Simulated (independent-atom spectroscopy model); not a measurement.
In₂Ni₃S₂: neutron scattering length density

Material: In₂Ni₃S₂, density 6.932 g/cm³ (from a DFT-relaxed cell). Calculated from tabulated bound coherent scattering lengths (real part) and cross sections, with absorption scaled as 1/v; nuclear scattering only. The compound holds a resonant absorber, so the scattering length and the 1/v rule are uncertain.

Wavelength 1.798 Å.

```
Scattering length density                                : 3.97 × 10⁻⁶ Å⁻²
Critical q                                               : 0.0141 Å⁻¹
Absorption coefficient                                   : 3.57 cm⁻¹
Incoherent coefficient                                   : 0.148 cm⁻¹
N × coherent cross section (no crystal structure)        : 0.410 cm⁻¹
1/e length, absorption and incoherent                    : 2.69 mm
X-ray scattering length density at Cu Kα (rₑNΣf₁, Henke) : 51.6 × 10⁻⁶ Å⁻²
```
